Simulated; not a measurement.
SiRu (P2_13), relaxed with LDA (plane waves, PAW): a = b = c = 4.664 Å, α = β = γ = 90.00°.

```
Quantity                         Value
-------------------------------  -----
gap (eV)                          0.22
ΔH_f (eV/atom)                   -0.70
B₀ by P(V) fit (GPa)               237
electron conductivity mass (mₑ)   0.88
```

Problem. The same phase is relaxed and computed with r²SCAN in the same code. What are the cell and these values now?

Solution. a = 4.705 Å, b = 4.705 Å, c = 4.705 Å, α = 90.00°, β = 90.00°, γ = 90.00°.

* **gap (eV)**: 0.29
* **ΔH_f (eV/atom)**: -0.66
* **B₀ by P(V) fit (GPa)**: 222
* **electron conductivity mass (mₑ)**: 1.0

All cells were relaxed under the symmetry of their starts (and spin orders); stability against distortions was not tested throughout. Rows with no word on spin ran without spin polarisation. Spin–orbit coupling is left out wherever it is not named.

Potentials: the later of the program's two PAW sets.

The program is a plane-wave DFT code.

Formation energies count from the lowest solids of the elements computed at the same level, not from gases.
